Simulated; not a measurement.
A run. Input:

Input:
```yaml
crystal:
  lattice:
    - [-1.7179419, 1.7179419, 1.7179419]
    - [1.7179419, -1.7179419, 1.7179419]
    - [1.7179419, 1.7179419, -1.7179419]
  atoms:
    - { symbol: Li, position: [0.0, 0.0, 0.0] }
kpoints:
  mp_grid: { grid: [17, 17, 17] }
basis: { xc_grid: 2 }
hamiltonian:
  xc: pbesol
  pseudopotentials: { paw: { folder: ./paw }, kind: paw }
scf:
  occupations: { method: gaussian, width: 0.1 }
relax:
  f_tol: 0.002
  max_steps: 60
  cell: { stress_tol: 0.008 }
output: { eigenvalues: true }
```

Output (shortened):

```
Pseudopotential: Li, paw, valence charge 3
Functional definition: PBEsol
Crystal: 1 atoms, lattice volume = 20.281 Å³
Basis set: ecut = 420 eV, 381 PW (Γ), exchange–correlation on 40×40×40 points (8 copies of the dense FFT grid, shifted against one another)
Bands: 6, of which v1, the nominal top of the filled ones, is band 2 counted from 1 (1 counted from 0)
Symmetry: 48 space group operations
Space group: Im-3m (ITA 229), of the structure as read, at distance tolerance 2.7e-5 Å
k-points: 165 of 4913
SCF iter   1: F=—  HF=-203.004171 eV  |F-HF|=—  |Δ(HF+E_count)|=         —  Δρ=4.11e-3  dr2=3.89e-3  ethr=3.10e-3  ⟨swp⟩=3.8  Hψ=7417  notcnv=0
preconditioner: auto → none
SCF iter   2: F=—  HF=-202.998679 eV  |F-HF|=—  |Δ(HF+E_count)|=   5.49e-3  Δρ=1.86e-3  dr2=8.89e-4  ethr=1.30e-4  ⟨swp⟩=1.6  Hψ=2416  notcnv=0  defer=14
SCF iter   3: F=—  HF=-202.998276 eV  |F-HF|=—  |Δ(HF+E_count)|=   4.02e-4  Δρ=1.66e-4  dr2=2.85e-6  ethr=2.96e-5  ⟨swp⟩=2.0  Hψ=1093  notcnv=0  defer=16
SCF iter   4: F=—  HF=-202.998281 eV  |F-HF|=—  |Δ(HF+E_count)|=   4.77e-6  Δρ=1.09e-5  dr2=1.24e-8  ethr=3.33e-9  ⟨swp⟩=5.0  Hψ=4950  notcnv=0
SCF iter   5: F=-202.998281 eV  HF=-202.998281 eV  |F-HF|=1.48e-10  |Δ(HF+E_count)|=   1.77e-8  Δρ=7.80e-7  dr2=5.73e-11  ethr=4.12e-10  ⟨swp⟩=1.0  Hψ=2603  notcnv=0
SCF 1 converged in 5 iterations: F = -202.998281 eV  dr2 = 5.73e-11
relax step   1: F+E_penalty+E_count = -202.99828106 eV  Δ(F+E_penalty+E_count) = +0.000e0 eV  max|allowed force component| = 0.000e0 eV/Å  Δτ_max = 0.0000 Å  P = -0.018 GPa  Ω = 20.281 Å³  (5 SCF iters, dr2 threshold 1.00e-7 eV, accepted)
Crystal: 1 atoms, lattice volume = 20.268 Å³
iter 1 solved again at ethr=8.40e-11 eV; its pass at ethr=3.10e-3 eV (dr2=2.52e-9 eV) is discarded
SCF iter   1: F=—  HF=-202.998282 eV  |F-HF|=—  |Δ(HF+E_count)|=         —  Δρ=3.31e-6  dr2=2.47e-9  ethr=8.40e-11  ⟨swp⟩=2.1  Hψ=10108  notcnv=0
preconditioner: auto → none
SCF iter   2: F=-202.998282 eV  HF=-202.998282 eV  |F-HF|=4.97e-10  |Δ(HF+E_count)|=   3.85e-8  Δρ=1.69e-6  dr2=5.84e-10  ethr=2.81e-11  ⟨swp⟩=1.0  Hψ=2731  notcnv=0
SCF 2 converged in 2 iterations: F = -202.998282 eV  dr2 = 5.84e-10
relax step   2: F+E_penalty+E_count = -202.99828228 eV  Δ(F+E_penalty+E_count) = -1.223e-6 eV  max|allowed force component| = 0.000e0 eV/Å  Δτ_max = 0.0000 Å  P = -0.010 GPa  Ω = 20.268 Å³  energy of the carried Pulay correction = +1.205e-7 eV  (2 SCF iters, …
Crystal: 1 atoms, lattice volume = 20.253 Å³
iter 1 solved again at ethr=2.69e-10 eV; its pass at ethr=3.10e-3 eV (dr2=8.08e-9 eV) is discarded
SCF iter   1: F=—  HF=-202.998283 eV  |F-HF|=—  |Δ(HF+E_count)|=         —  Δρ=5.87e-6  dr2=7.95e-9  ethr=2.69e-10  ⟨swp⟩=2.2  Hψ=10070  notcnv=0
preconditioner: auto → none
SCF iter   2: F=—  HF=-202.998283 eV  |F-HF|=—  |Δ(HF+E_count)|=   2.51e-8  Δρ=2.97e-6  dr2=1.92e-9  ethr=2.65e-10  ⟨swp⟩=2.0  Hψ=1241  notcnv=0
SCF iter   3: F=-202.998283 eV  HF=-202.998283 eV  |F-HF|=1.62e-12  |Δ(HF+E_count)|=   2.03e-9  Δρ=1.11e-7  dr2=1.40e-12  ethr=8.49e-12  ⟨swp⟩=1.5  Hψ=2799  notcnv=0
SCF 3 converged in 3 iterations: F = -202.998283 eV  dr2 = 1.40e-12
relax step   3: F+E_penalty+E_count = -202.99828290 eV  Δ(F+E_penalty+E_count) = -6.157e-7 eV  max|allowed force component| = 0.000e0 eV/Å  Δτ_max = 0.0000 Å  P = +0.000 GPa  Ω = 20.253 Å³  energy of the carried Pulay correction = +2.674e-7 eV  (3 SCF iters, …
Crystal: 1 atoms, lattice volume = 20.253 Å³
iter 1 solved again at ethr=5.77e-10 eV; its pass at ethr=3.10e-3 eV (dr2=1.73e-8 eV) is discarded
SCF iter   1: F=—  HF=-202.998283 eV  |F-HF|=—  |Δ(HF+E_count)|=         —  Δρ=1.80e-7  dr2=4.46e-12  ethr=5.77e-10  ⟨swp⟩=3.2  Hψ=10741  notcnv=0
preconditioner: auto → none
SCF iter   2: F=—  HF=-202.998283 eV  |F-HF|=—  |Δ(HF+E_count)|=   3.30e-8  Δρ=5.97e-8  dr2=1.31e-13  ethr=1.00e-12  ⟨swp⟩=2.9  Hψ=3563  notcnv=0
SCF iter   3: F=-202.998283 eV  HF=-202.998283 eV  |F-HF|=1.14e-13  |Δ(HF+E_count)|=  2.56e-13  Δρ=3.39e-8  dr2=4.08e-14  ethr=1.00e-12  ⟨swp⟩=3.0  Hψ=1989  notcnv=0
SCF 4 converged in 3 iterations: F = -202.998283 eV  dr2 = 4.08e-14
relax step   4: F+E_penalty+E_count = -202.99828270 eV  Δ(F+E_penalty+E_count) = +1.972e-7 eV  max|allowed force component| = 0.000e0 eV/Å  Δτ_max = 0.0000 Å  P = +0.000 GPa  Ω = 20.253 Å³  stress off target by 1.43e-4 GPa  SCF on the basis re-selected at …
basis re-selected at this cell: Δ(F+E_penalty+E_count) = +1.972e-7 eV, ΔP = +0.000 GPa vs the last step
SCF converged after 3 iterations
Stability not checked: this state was not tested for a lower state beside it, because too few of the mixer's solves of this state at the end of the SCF gave a …
Free energy (F): -202.998283 eV
Harris-Foulkes:  -202.998283 eV  (|F-HF|=1.14e-13)
Internal energy: -202.995446 eV  (E = F + TS)
E sigma→0 (E₀):  -202.996864 eV
Entropy (-TS):   -0.002837 eV (-2.837 meV/atom)
Fermi energy:    1.031345 eV
--- Per-component energies (eV) ---
  E_band       = -90.197798
  E_kinetic    = 15.621039
  E_local      = -139.827655  (includes V_loc(G=0)·N_el)
  E_nonlocal   = -19.709812
  E_hartree    = 40.242837
  E_xc         = -8.114702
  E_vxc        = -10.520297  (∫ρ·V_xc dr)
  E_paw        = -22.542888  (= ΣΔE_a)
  E_vpaw       = -16.246997  (= ΣTr[D̂ρ^β])
  E_aug_tail   = 0.000252  (compensation charges beyond the density's cutoff)
  E_ewald      = -68.664517
  E_smearing   = -0.002837  (= −TS)
  E_closure    = 0.000000  (closes the sum)
  Σ components = -202.998283   (vs F -202.998283, Δ=0.00e0)
  [band-id]    e_kinetic+e_local+e_nonlocal+2·e_hartree+e_vxc+e_vpaw+e_augmentation_tail = -90.197797   (vs E_band -90.197798, Δ=1.56e-6)
--- Forces (eV/Å), atoms counted from 1 ---
  atom   1  Li     0.00000000     0.00000000     0.00000000
  max |Σ_I F_I| component: 0.0 eV/Å
--- Stress (GPa, compression-positive) ---
        0.000143       0.000000       0.000000
        0.000000       0.000143       0.000000
        0.000000       0.000000       0.000143
  P = ⅓ Tr σ = 0.0001 GPa (0.001 kbar)
--- Band table (eV; the first three rows and the last of 165) ---
  k-point 0: bands = ["-44.9308", "-2.5583", "15.6904", "15.6904", "15.6904", "20.3402"]
  k-point 1: bands = ["-44.9301", "-2.4928", "15.2343", "15.3438", "15.5722", "19.2946"]
  k-point 2: bands = ["-44.9281", "-2.2960", "13.8950", "14.5908", "15.2349", "18.2873"]
  k-point 164: bands = ["-44.8966", "6.0321", "6.5841", "6.5841", "8.8203", "9.3464"]
--- Relaxed structure (3 steps of the walk, 3 accepted, 1 SCFs on fresh bases) ---
  F+E_penalty+E_count = -202.99828270 eV   max|allowed force component| = 0.000e0 eV/Å   (the final SCF, on the basis selected at the relaxed cell)
  cell:  # Å, volume = 20.2533 Å³
    - [-1.7171643508205603, 1.7171643508205603, 1.7171643508205603]
    - [1.7171643508205603, -1.7171643508205603, 1.7171643508205603]
    - [1.7171643508205603, 1.7171643508205603, -1.7171643508205603]
  atoms:
    - { symbol: Li, position: [0.0, 0.0, 0.0] }
```

Cost: very roughly 11 core-seconds on shared cores.

The PBEsol relaxation kept the symmetry of its start.

Potentials: the earlier of the program's two PAW sets. The files were generated under PBE; for other functionals the program regenerates the frozen cores, and for LDA and PBEsol the local potential too.

The program is a plane-wave DFT code.
